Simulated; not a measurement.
# What DFT gives for YbS

```
CELL_PARAMETERS angstrom
0.00000 2.74574 2.74574
2.74574 0.00000 2.74574
2.74574 2.74574 0.00000
ATOMIC_POSITIONS crystal
Yb 0.00000 0.00000 0.00000
S 0.50000 0.50000 0.50000
```

Method: LDA, no spin polarisation; PAW, plane waves to 420 eV, 7×7×7 Γ-centred mesh, cold occupations (width 0.024 eV), atoms fixed.

Stress: The pressure is -3.7 GPa (compression positive), so with the atoms held at these fractions the cell would first shrink.
Charges: Bader charges in e: Yb +1.41, S -1.41. In the mean Yb gives up most and S takes most.
At the Fermi level: It is a metal, with about 15 states/eV a cell as the mean within 0.25 eV of the Fermi level, mostly Yb f (98 %).
Formation energy: -2.30 eV an atom against the elements' usual phases (free molecules for gases, crystals otherwise, with no correction for O₂ or N₂), so it is bound against them; other compounds may still compete. Relaxing would lower it.
Contacts: Yb–S at 2.75 Å: least valence density 0.27 e/Å³ and ELF 0.14 there. Both are smooth PAW fields, read partly inside the augmentation spheres.

Origin: a known structure type with other elements, at an estimated volume, so it need not be a known compound. Caveats: no spin polarisation, so a magnetic state may lie lower; f levels without a U or exact exchange are poorly placed.

Timing: the run behind this (2 atoms in its input) took 11 s (wall time) on one thread of Intel Xeon Platinum 8488C (Sapphire Rapids), with a peak memory of 0.37 GiB. The command was `dft run input.yaml --threads 1 --pin off --max-ram 2560MiB --backend cpu --events-out ev --progress --plain --runs-dir out`. The host was shared, so the time is rough. The program was a development build.
